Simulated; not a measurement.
C4H:
```
C4H
1.0
    2.52783     0.00000     0.00000
   -1.26392     2.18917     0.00000
    0.00000     0.00000    44.00000
C H
8 2
Direct
  0.33333   0.66667   0.42435
  0.66667   0.33333   0.43543
  0.66667   0.33333   0.47073
  0.00000   0.00000   0.48242
  0.00000   0.00000   0.51758
  0.33333   0.66667   0.52927
  0.33333   0.66667   0.56457
  0.66667   0.33333   0.57565
  0.33333   0.66667   0.39914
  0.66667   0.33333   0.60086
```
Free-standing layer in the xy plane with vacuum along z and no interaction between images.

In-plane strain on the PBE-relaxed layer, atoms relaxed; PBE (plane waves, PAW). Band edges on the k-mesh, from the upper vacuum level. Strained cells keep their symmetry and size, so buckling under compression is not allowed; words on stability below refer to the unstrained layer.

```tsv
strain x / y (%)	ΔE (meV/atom)	tension xx (N/m)	tension yy (N/m)	thickness (Å)	VBM (eV)	CBM (eV)
-4 / -4	(withheld)	(withheld)	(withheld)	(withheld)	(withheld)	(withheld)
-2 / -2	15.0	-22.65	-22.65	8.90	-3.52	-0.96
-1 / 0	1.7	-9.86	-0.79	8.88	-3.61	-0.91
0 / 0	0.0	-0.01	-0.01	8.88	-3.69	-0.89
1 / 0	1.6	9.22	0.73	8.87	-3.68	-0.88
2 / 2	(withheld)	(withheld)	(withheld)	(withheld)	(withheld)	(withheld)
4 / 4	51.4	33.98	33.98	8.84	-3.90	-0.79
```

Problem. Some entries are withheld; supply them.

Solution. 
- -4 / -4, ΔE (meV/atom): 62.9
- -4 / -4, tension xx (N/m): -49.79
- -4 / -4, tension yy (N/m): -49.79
- -4 / -4, thickness (Å): 8.92
- -4 / -4, VBM (eV): -3.30
- -4 / -4, CBM (eV): -1.04
- 2 / 2, ΔE (meV/atom): 13.5
- 2 / 2, tension xx (N/m): 18.70
- 2 / 2, tension yy (N/m): 18.70
- 2 / 2, thickness (Å): 8.86
- 2 / 2, VBM (eV): -3.81
- 2 / 2, CBM (eV): -0.83

Space group P-3m1 (diamond (111) sheet of 4 bilayers). The layer was typed in or built on a layer type; whether it exists free-standing was not checked. Symmetry was held in the PBE relaxation; its stability against distortions is not shown here.

Potentials: the later of the program's two PAW sets.

Edges and masses are those of Kohn–Sham bands, whose gap is no quasiparticle gap.
